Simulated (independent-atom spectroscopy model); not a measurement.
X-ray reflectivity of Ti / GaAs

Simulated: specular X-ray reflectivity by Parratt recursion with Névot-Croce roughness and Henke factors; no beam divergence or background; θ is the grazing angle of incidence, not 2θ. Photon energy 6930.3 eV; layers from the top.

```csv
layer,density (g/cm³),thickness (nm),roughness of its top (nm)
Ti,4.36,10.4,0.75
GaAs,5.32,substrate,0.16
```

(θ (°), log₁₀ R): (0.100, -0.03), (0.150, -0.05), (0.200, -0.07), (0.250, -0.10), (0.300, -0.16), (0.350, -0.38), (0.400, -1.36), (0.450, -1.49), (0.500, -1.62), (0.550, -1.79), (0.600, -2.02), (0.650, -2.29), (0.700, -2.59), (0.750, -2.86), (0.800, -3.02), (0.850, -3.06), (0.900, -3.07), (0.950, -3.11), (1.000, -3.20), (1.050, -3.35), (1.100, -3.56), (1.150, -3.82), (1.200, -4.11), (1.250, -4.29), (1.300, -4.28), (1.350, -4.21), (1.400, -4.18), (1.450, -4.20), (1.500, -4.30), (1.550, -4.48), (1.600, -4.74), (1.650, -5.13), (1.700, -5.59), (1.750, -5.65), (1.800, -5.37), (1.850, -5.19), (1.900, -5.12), (1.950, -5.14), (2.000, -5.26), (2.050, -5.47), (2.100, -5.82), (2.150, -6.43), (2.200, -8.21), (2.250, -6.66), (2.300, -6.17), (2.350, -5.97), (2.400, -5.91), (2.450, -5.94), (2.500, -6.06), (2.550, -6.25)

The reflectivity stays below one half from 0.35° on. Away from its ends the grid shows 3 minima deeper than 0.02 in log₁₀ R, and log₁₀ R is -6.3 at 2.55°.
